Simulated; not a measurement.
Q: Monolayer GaInZnO4 (InGaZnO4 single slab-type, P3m1 in the vacuum cell, 7 atoms, a hypothetical ordered layer stacked O–Ga–O–In–O–Zn–O, with all Ga near one face and all Zn near the other) is relaxed with DFT-r²SCAN+D4 with PAW potentials. What in-plane lattice and thickness result?

A: a = 3.241 Å; 6.94 Å between the outermost nuclei.

Electronic character: metallic. Work function: 6.21 from the upper, 3.74 eV from the lower vacuum level. Step of the vacuum level across the layer: 2.47 eV. Gap with spin–orbit coupling: none.

The layer was typed in or built on a layer type; whether it exists free-standing was not checked. The cell was relaxed with r²SCAN+D4 under the symmetry of its start; its stability against distortions is not shown here. Spin–orbit coupling is left out wherever it is not named.

Potentials: the later of the program's two PAW sets.
